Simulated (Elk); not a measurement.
An Elk run on MoRh with settings drawn from a wide range, so not all are converged; totals and levels move with the basis, and no second program has checked them. These are results of DFT, LDA (Perdew-Zunger), all-electron APW+lo, Dirac cores, scalar-relativistic bands with second-variational spin-orbit coupling in Elk 11.2.3 with local patches, not measurements. Elk's input is in atomic units.

Command: `OMP_NUM_THREADS=1 elk`

```
tasks
  0
  110
  115

xctype
  2

rgkmax
  6

gmaxvr
  18

lmaxapw
  9

lmaxo
  6

lmaxi
  4

nrmtscf
  2

nempty
  4

epspot
  1e-07

epsengy
  1e-05

maxscl
  60

swidth
  0.008

stype
  0

lradstp
  4

mixtype
  3

hmaxvr
  4

tforce
  .true.

spinorb
  .true.

sppath
  './'

avec
  5.24714753434 0.00000000000 0.00000000000
  -2.62357376717 4.54416306216 0.00000000000
  0.00000000000 0.00000000000 8.32912874037

atoms
  2
  'Mo.in'
  1
  0.000000000000 0.000000000000 0.500000000000   0.000 0.000 0.000
  'Rh.in'
  1
  0.333333333333 0.666666666667 0.000000000000   0.000 0.000 0.000

ngridk
  7 7 4
```

Muffin-tin radii in the species files: Mo 2.03, Rh 2.03 bohr.

The cell is the one relaxed in the Materials Project (mp-1221419), not relaxed further here; entries there can be hypothetical. The listed cell was then made from it by scaling, straining or moving an atom.

Problem. What does the run give?

Solution. It refused before any iteration.
```
Error(init0): requested spin-polarised run with spin-unpolarised
 exchange-correlation functional
```

The Elk run behind this (2 atoms in its input) lasted 0.01 s of wall time on one thread (processor not recorded).
